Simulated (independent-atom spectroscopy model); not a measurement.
**Photoelectron survey of PI₂**

Material: PI₂, density 4.345 g/cm³ (from a cell in the Crystallography Open Database). Simulated without chemical shifts from Dirac-Slater cross sections, dipole angular factors and TPP-2M paths; analyser transmission is flat. The TPP-2M gap parameter is set to 0, which shortens the paths if the solid is an insulator. The tabulated P 2p energy lies about 5 eV above that of elemental phosphorus, near the values of phosphates. At this photon energy non-dipole terms are ignored and TPP-2M is extrapolated. Listed are full shells bound by more than 14 eV, with kinetic energy above 150 eV and area above 1 % of the strongest (a doublet is listed only if both partners pass the cuts on binding and kinetic energy, and then whole if its stronger partner passes 1 %); Auger lines and the 2s levels of N, O and F are left out, and shallow levels are bands in real solids.

Conditions: photon energy 9251.7 eV, 54.7° between source and analyser.

```
binding energy (eV)  assignment  relative intensity
               48.9     I 4d5/2                 1.2
               50.6     I 4d3/2                0.88
              123.0        I 4p                 8.5
              186.0        I 4s                 4.6
              619.3     I 3d5/2                 7.0
              630.8     I 3d3/2                 5.1
              875.0     I 3p3/2                25.8
              931.0     I 3p1/2                15.0
             1072.0        I 3s                19.1
             2145.5        P 1s                10.9
             4557.0     I 2p3/2               100.0
             4852.0     I 2p1/2                55.9
             5188.0        I 2s                50.8
```

Question: How do the shares of the listed intensity compare with the atomic fractions?

Answer: I: 96.4 % of the intensity, 66.7 % of the atoms; P: 3.6 % of the intensity, 33.3 % of the atoms. Subshell cross sections and mean free paths differ from peak to peak.
